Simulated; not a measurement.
# Computed frozen-phonon scan: Si (space group Ia-3)

Relaxed Si (space group Ia-3):

```
Si
1.0
   -6.65864     6.65864     6.65864
    0.00000     0.00000     6.65864
    0.00000     6.65864     0.00000
Si
16
Direct
  0.89852   0.20295   0.20295
  0.39852   0.20295   0.20295
  0.10148   0.00000   0.29705
  0.60148   0.00000   0.29705
  0.89852   0.50000   0.00000
  0.39852   0.50000   0.00000
  0.60148   0.29705   0.50000
  0.10148   0.29705   0.50000
  0.60148   0.79705   0.79705
  0.10148   0.79705   0.79705
  0.89852   0.00000   0.70295
  0.39852   0.00000   0.70295
  0.10148   0.50000   0.00000
  0.60148   0.50000   0.00000
  0.39852   0.70295   0.50000
  0.89852   0.70295   0.50000
```

The atoms are displaced by Q × the pattern below (from a DFPT mode at H = (0.5, 0.5, 0.5), largest move 1; Q in Å), at fixed cell. (q is in reciprocal vectors of the primitive cell; the cell shown is doubled to hold the pattern.)

| atom | x | y | z |
|---|---|---|---|
| Si1 | 0.577 | 0.577 | 0.577 |
| Si2 | -0.577 | -0.577 | -0.577 |
| Si3 | 0.577 | 0.577 | -0.577 |
| Si4 | -0.577 | -0.577 | 0.577 |
| Si5 | -0.577 | 0.577 | 0.577 |
| Si6 | 0.577 | -0.577 | -0.577 |
| Si7 | 0.577 | -0.577 | 0.577 |
| Si8 | -0.577 | 0.577 | -0.577 |
| Si9 | -0.577 | -0.577 | -0.577 |
| Si10 | 0.577 | 0.577 | 0.577 |
| Si11 | 0.577 | 0.577 | -0.577 |
| Si12 | -0.577 | -0.577 | 0.577 |
| Si13 | -0.577 | 0.577 | 0.577 |
| Si14 | 0.577 | -0.577 | -0.577 |
| Si15 | 0.577 | -0.577 | 0.577 |
| Si16 | -0.577 | 0.577 | -0.577 |

Calculation: PBE (plane waves to 420 eV, PAW, scalar-relativistic). k mesh 10×10×10 (Γ-centred), Fermi-Dirac smearing 0.05 eV. Energies are smeared free energies. With partly filled bands, energies and forces of such displacements shift with the k mesh and the smearing. Si was relaxed with its symmetry unable to fall. This is one of several known forms of Si; the measured ambient cells at hand have space group No. 227. ΔE is measured from the undisplaced structure.

| Q (Å) | ΔE (eV/cell) | −dE/dQ from forces (eV/Å) |
|---|---|---|
| -0.180 | 0.156 | 1.926 |
| -0.150 | 0.105 | 1.508 |
| -0.120 | 0.065 | 1.144 |
| -0.090 | 0.036 | 0.822 |
| -0.060 | 0.016 | 0.531 |
| -0.030 | 0.004 | 0.260 |
| 0.000 | 0.000 | 0.000 |
| 0.030 | 0.004 | -0.260 |
| 0.060 | 0.016 | -0.531 |
| 0.090 | 0.036 | -0.822 |
| 0.120 | 0.065 | -1.144 |
| 0.150 | 0.105 | -1.508 |
| 0.180 | 0.156 | -1.926 |

Summary:

```
Quantity                                                                                                              Value
-----------------------------------------------------------  --------------------------------------------------------------
Energy at Q = 0.180 Å                                                                                          156 meV/cell
Space group of the distorted cell                                                         Pa-3 (No. 205), lowered from Ia-3
Symmetry of the curve                                                                         even: the same for both signs
Shape of the curve                                           a single well with its minimum at or next to zero displacement
Harmonic wavenumber from the curvature (finite differences)                                                         72 cm⁻¹
```

The 13 points together took about 14 core-minutes (a rough figure).

(For displaced atoms, the force is minus the slope of the energy, and its curvature is a force constant, which sets phonon frequencies.)
